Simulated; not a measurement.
## Profile along the Rb–H line in RbH (rock salt)

RbH (rock salt), conventional cell a = b = c = 6.006 Å, α = β = γ = 90.00°. The calculation uses the primitive cell of 2 atoms, to which meshes and values per cell refer.

Fields along a shortest Rb–H line of a {100} plane (3.00 Å), from Rb to H, interpolated on the slice's grid (step about 0.2 Å). Computed with r2SCAN (plane waves to 500 eV, PAW, scalar-relativistic). k mesh 10×10×10. Near the nuclei the fields are pseudised (PAW); where an atom keeps semicore shells as valence, they peak there. RbH was relaxed with its symmetry unable to fall.

| distance from Rb (Å) | valence electron density (e/Å³) | electron localisation function |
|---|---|---|
| 0.00 | 0.81 | x |
| 0.15 | 1.11 | x |
| 0.30 | 1.73 | x |
| 0.45 | 2.11 | x |
| 0.60 | 1.98 | 0.82 |
| 0.75 | 1.46 | 0.87 |
| 0.90 | 0.90 | 0.87 |
| 1.05 | 0.49 | 0.80 |
| 1.20 | 0.25 | 0.58 |
| 1.35 | 0.13 | 0.23 |
| 1.50 | 0.08 | 0.06 |
| 1.65 | 0.07 | 0.05 |
| 1.80 | 0.07 | 0.17 |
| 1.95 | 0.09 | 0.63 |
| 2.10 | 0.14 | 0.96 |
| 2.25 | 0.21 | 1.00 |
| 2.40 | 0.32 | 1.00 |
| 2.55 | 0.52 | x |
| 2.70 | 0.87 | x |
| 2.85 | 1.40 | x |
| 3.00 | 1.77 | x |

x: too close to a nucleus for the ELF to mean much.

Density on the Rb–H line (3.00 Å) at its density minimum, 1.7 Å from Rb: 0.07 e/Å³. ELF at that point: 0.0. Character of the Rb–H contact (rough rule: ELF there above 0.7 covalent, below 0.2 ionic, polar between): closed-shell (ionic).
